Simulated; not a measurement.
From formation energies to a reaction energy: Al2BN3

Computed with DFT PBE, scalar-relativistic, plane waves, PAW. Settings: cutoff 420 eV, Γ-centred meshes spaced at most about 0.3 Å⁻¹ (2π included), Gaussian smearing. No spin polarisation.

Energies over the elements count from the elements' standard structures at the same level (N₂ as a molecule), with no fitted energy shifts.

These are static total energies at zero pressure. Weakly bound directions are ill-defined at this level, which has no dispersion term (BN P6_3/mmc).

A trial structure of Al2BN3 (reached from: Al and B ordered on wurtzite sites; relaxed: space group P3m1 (No. 156), a = 2.967 Å, c = 14.406 Å) has a formation energy of -1.001 eV/atom. At its composition the lowest mixture among the elements and 6 reference phases computed alike (others may be missing) consists of these:

```json
{"phase": "AlN (P6_3mc)", "source": "COD", "ΔE_f (eV/atom)": "-1.368"}
{"phase": "BN (P6_3/mmc)", "source": "Materials Project", "ΔE_f (eV/atom)": "-1.252"}
```

Problem. Write the balanced decomposition and find its energy per atom, per formula unit and per mole of formula units.

Solution. Balancing Al, B and N gives Al2BN3 → 2 AlN + BN. The left side holds 6 atoms, and the products take 4/6 (AlN) and 2/6 (BN) of them. The mixture therefore lies at 4/6 × (-1.368) + 2/6 × (-1.252) = -1.329 eV/atom. The reaction energy is -1.329 − (-1.001) = -0.328 eV/atom. Times 6 atoms that is -1.968 eV per Al2BN3, and times 96.485 it is -190 kJ per mole of Al2BN3. Decomposition is downhill, so the trial structure is unstable against this mixture.
